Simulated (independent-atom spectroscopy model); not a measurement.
# X-ray reflectivity of AlN / VO₂ / PbS / GaAs

Calculated: specular X-ray reflectivity by Parratt recursion with Névot-Croce roughness and Henke factors; no beam divergence or background; θ is the grazing angle of incidence, not 2θ. Photon energy 17479.3 eV; layers from the top.

```
layer  density (g/cm³)  thickness (nm)  roughness of its top (nm)
  AlN             3.08              29                       0.28
  VO₂             4.23            4.53                       0.62
  PbS             6.94            1.63                       0.24
 GaAs             5.32       substrate                       0.37
```

```
θ (°)  log₁₀ R
 0.06     0.00
 0.07     0.00
 0.08     0.00
 0.09     0.00
  0.1     0.00
 0.11    -0.01
 0.12    -0.03
 0.13    -0.21
 0.14    -0.14
 0.15    -0.90
 0.16    -1.62
 0.17    -1.12
 0.18    -1.18
 0.19    -1.58
  0.2    -2.69
 0.21    -2.42
 0.22    -1.90
 0.23    -1.87
 0.24    -2.13
 0.25    -2.72
 0.26    -2.95
 0.27    -2.53
 0.28    -2.42
 0.29    -2.58
  0.3    -2.97
 0.31    -3.13
 0.32    -2.85
 0.33    -2.74
 0.34    -2.88
 0.35    -3.32
 0.36    -3.70
 0.37    -3.16
 0.38    -2.89
 0.39    -2.89
  0.4    -3.17
 0.41    -3.99
 0.42    -4.05
 0.43    -3.25
 0.44    -3.02
 0.45    -3.05
```

The reflectivity stays below one half from 0.15° on. Away from its ends the grid shows 7 minima deeper than 0.02 in log₁₀ R, and log₁₀ R is -3.1 at 0.45°.
